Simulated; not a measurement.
The end point of a relaxation of AlRh. All values below come from PBEsol (plane waves to 420 eV, PAW, scalar-relativistic).

```xyz
2
Lattice="2.9719 0.0000 0.0000 0.0000 2.9719 0.0000 0.0000 0.0000 2.9719" Properties=species:S:1:pos:R:3 pbc="T T T"
Al     1.4860     1.4860     1.4860
Rh     0.0000     0.0000     0.0000
```

Question: Determine the symmetry and give the standard cell with its independent sites.

Answer: Space group Pm-3m (No. 221); a = 2.9719 Å, b = 2.9719 Å, c = 2.9719 Å, α = 90.00°, β = 90.00°, γ = 90.00°

```tsv
atom	site	symmetry	x	y	z
Al	1b	m-3m	0.5000	0.5000	0.5000
Rh	1a	m-3m	0.0000	0.0000	0.0000
```

This is the CsCl type.

Question: Give the shortest distances between elements (the closest pairs, up to four, under 3.6 Å).

Answer: Al–Rh 2.57 Å; Al–Al 2.97 Å; Rh–Rh 2.97 Å.

| Quantity | Value |
|---|---|
| Volume per atom | 13.12 Å³ |
| Band gap | no gap (metallic) |
| Density of states at the Fermi level | about 0.27 states/eV/atom (0.05 eV Fermi–Dirac broadening, 16×16×16 k-mesh) |

No spin polarisation in the result.

The run could not lose the symmetry of its start; a randomly shaken copy of 4 atoms returns to this structure.

The first start was generated by placing the elements on the sites of a structure type. Materials Project lists a structure of AlRh in the same space group, Pm-3m (No. 221); the sites were not compared with it, nor with measured phases.
